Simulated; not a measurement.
hypothetical Se (diamond)

```xyz
2
Lattice="0.0000 3.1114 3.1114 3.1114 0.0000 3.1114 3.1114 3.1114 0.0000" Properties=species:S:1:pos:R:3 pbc="T T T"
Se     1.5557     1.5557     1.5557
Se     0.0000     0.0000     0.0000
```

The slice is a {100} plane (indices of the conventional cell) through the point (0.000, 0.000, 0.000) (fractional), spanned by u = [100] and v = [0 1 -1] in vectors of this cell: u (4.40 Å) and v (4.40 Å, at 90° to u). It covers one period; positions are fractions (u, v).

Method: PBEsol (plane waves to 420 eV, PAW, scalar-relativistic). k mesh 13×13×13. Inside the PAW spheres the values are not all-electron values, and peaks at nuclei hang on which shells count as valence. Se was placed on the diamond prototype; in this space group it isn't among the measured cells at hand, so it is a hypothetical phase, unless it forms under other conditions. Se was relaxed with its symmetry unable to fall.

Question: Sketch the electrostatic potential energy of an electron, from the cell's mean on this plane as a map.

Answer: 
```
v \ u  0.00  0.14  0.29  0.43  0.57  0.71  0.86
-----  ----  ----  ----  ----  ----  ----  ----
0.86      x     x   2.2   4.1   4.1   2.2     x
0.71    0.1   2.2   4.4   4.9   4.9   4.4   2.2
0.57    3.5   4.1   4.9   5.3   5.3   4.9   4.1
0.43    3.5   4.1   4.9   5.3   5.3   4.9   4.1
0.29    0.1   2.2   4.4   4.9   4.9   4.4   2.2
0.14      x     x   2.2   4.1   4.1   2.2     x
0.00      x     x   0.2   3.5   3.5   0.2     x
```

Values: electrostatic potential energy of an electron, from the cell's mean, in eV. Points within 1 Å of a nucleus are blanked (x), as the pseudised field means little there. Values under -3 eV are set to -3. The zero, the cell's mean, hangs on the PAW cores.
